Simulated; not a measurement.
hypothetical SiO2 (CdI2 type)

```
SiO2
1.0
    2.67011     0.00000     0.00000
   -1.33506     2.31239     0.00000
    0.00000     0.00000     4.50843
Si O
1 2
Direct
  0.00000   0.00000   0.00000
  0.66667   0.33333   0.20218
  0.33333   0.66667   0.79782
```

In this cell atom 2 (O, nearest neighbour Si at 1.791 Å; its periodic images, 2.7 Å or more away, move with it) is moved by u·(1.000, 0.000, 0.000) + v·(0.000, 1.000, 0.000); the rest is frozen.

Computed with PBEsol-D3(BJ) (plane waves to 420 eV, PAW, scalar-relativistic). k mesh 11×11×6 (Γ-centred), Fermi-Dirac smearing 0.05 eV. The energy includes the smearing's −TS. Points where atoms come too close for the PAW data are left out (x in tables, blank in figures). SiO2 was placed on the CdI2 prototype; in this space group it isn't among the measured cells at hand, so it is a hypothetical phase, unless it forms under other conditions; the measured cells at hand, some of them of high-temperature or high-pressure phases, have space group No. 92 or 136 or 152 or 180. SiO2 was relaxed with its symmetry unable to fall. The zero of ΔE is the undisplaced structure. Axes are in Å.

Question: Estimate the ΔE (meV/cell) for all points of the grid u = -0.590, -0.295, 0.000, 0.295, 0.590 by v = -0.590, -0.295, 0.000, 0.295, 0.590.

Answer: ΔE (meV/cell), with u across and v down:

| v \ u | -0.590 | -0.295 | 0.000 | 0.295 | 0.590 |
|---|---|---|---|---|---|
| -0.590 | x | 3010 | 1482 | 3010 | x |
| -0.295 | x | 1573 | 466 | 1573 | x |
| 0.000 | 2631 | 608 | 0 | 608 | 2631 |
| 0.295 | 1775 | 961 | 756 | 961 | 1775 |
| 0.590 | 3104 | 3701 | x | 3701 | 3104 |

(A displaced cell: forces are minus the slopes of the energy, force constants its curvatures, and phonons follow from these.)
